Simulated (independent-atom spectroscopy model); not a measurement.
Calculated thin-foil intensities (RBEB ionisation, xraylib yields and rates) for an ideal detector. Only a fixed set of main lines is modelled (Kα, Kβ; from Sc Lℓ, Lη, Lα, Lβ1-4,6,15, Lγ1-3; from Gd Mα and Mβ, which are rough), and Siegbahn partners within 80 eV are merged at their weighted mean. Lines under 0.5 % are left out. Conditions: 300 keV beam, spectrum up to 20 keV.

Problem. Every element of the compound shows at least one peak. Which elements are present, and in what ratio?

```tsv
energy (keV)	relative intensity
1.037	3.1
1.068	1.2
1.188	63.3
1.219	26.8
1.291	3.5
1.686	0.65
1.922	16.4
1.996	7.0
2.050	100.0
2.068	1.0
2.127	46.6
4.289	0.60
4.838	15.4
5.263	6.8
5.276	1.0
5.363	1.6
5.613	2.5
6.054	1.1
6.335	0.61
8.266	3.4
9.362	7.0
9.443	61.5
9.876	56.8
9.975	0.68
10.840	0.83
10.854	3.3
10.980	8.1
11.071	25.3
11.235	3.9
11.248	12.6
12.942	4.9
13.273	0.83
13.361	1.0
14.933	10.0
16.734	1.6
```

In this model the signal per atom, relative to the largest, is 0.633 for the peak at 1.188, 0.657 for the peak at 1.922, 1.00 for the peak at 2.050, 0.615 for the peak at 4.838.

Solution. CeYGe₄Pt₄. Assignments: 1.037 Ge Lℓ, 1.068 Ge Lη, 1.188 Ge Lα1,2, 1.219 Ge Lβ1, 1.291 Ge Lβ3,4, 1.686 Y Lℓ, 1.922 Y Lα1,2, 1.996 Y Lβ1, 2.050 Pt Mα1,2, 2.068 Y Lβ3,4, 2.127 Pt Mβ, 4.289 Ce Lℓ, 4.838 Ce Lα1,2, 5.263 Ce Lβ1, 5.276 Ce Lβ4, 5.363 Ce Lβ3, 5.613 Ce Lβ2,15, 6.054 Ce Lγ1, 6.335 Ce Lγ2,3, 8.266 Pt Lℓ, 9.362 Pt Lα2, 9.443 Pt Lα1, 9.876 Ge Kα1,2, 9.975 Pt Lη, 10.840 Pt Lβ6, 10.854 Pt Lβ4, 10.980 Ge Kβ1,3, 11.071 Pt Lβ1, 11.235 Pt Lβ3, 11.248 Pt Lβ2,15, 12.942 Pt Lγ1, 13.273 Pt Lγ2, 13.361 Pt Lγ3, 14.933 Y Kα1,2, 16.734 Y Kβ1,3. Intensity over signal per atom gives Ge 63.3/0.633 ≈ 100, Y 16.4/0.657 ≈ 25, Pt 100.0/1.00 ≈ 100, Ce 15.4/0.615 ≈ 25, in the ratio 4 : 1 : 4 : 1.
